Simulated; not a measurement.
Computed with an electronic-structure code (plane waves, PAW, 420 eV cutoff): LDA, scalar-relativistic, no spin polarisation, 10×10×8 k-mesh, Gaussian smearing of 0.05 eV. The datasets are the program's generated set soft_2.

A compound XSi2 has these computed properties.

```json
{
 "Space group": "P6/mmm (No. 191)",
 "Conventional cell": "a = 4.067 Å, b = 4.067 Å, c = 4.105 Å, α = 90.00°, β = 90.00°, γ = 120.00°",
 "Volume": "19.61 Å³/atom",
 "Band gap": "zero (metallic)",
 "Density of states at the Fermi level": "0.41 states/(eV·atom)",
 "f electrons (orthogonalised atomic orbitals)": "X 0.69",
 "Formation energy from the elements (0 K, uncorrected)": "-0.66 eV/atom"
}
```

Sites: X on 1a, Si on 2d.

Question: Which element is X?
A. Pa
B. Th
C. Ra
D. Ac

Answer: B. X is Th, so the compound is ThSi2.

The start was a prototype's sites filled with these elements; the Crystallography Open Database holds the compound in this structure.

These numbers lack spin–orbit coupling. The relaxed cell is 4 % smaller in volume than the cell of this structure in the Crystallography Open Database (20.38 Å³/atom, 1961).

Cost: the LDA single point behind this (3 atoms in its input) needed 14 s (wall time) on 4 threads (processor not recorded). Launch command: `dft run input.yaml --threads 4 --pin off --max-ram 4096MiB --backend cpu --events-out ev --progress --plain --runs-dir out`. The program was a development build.
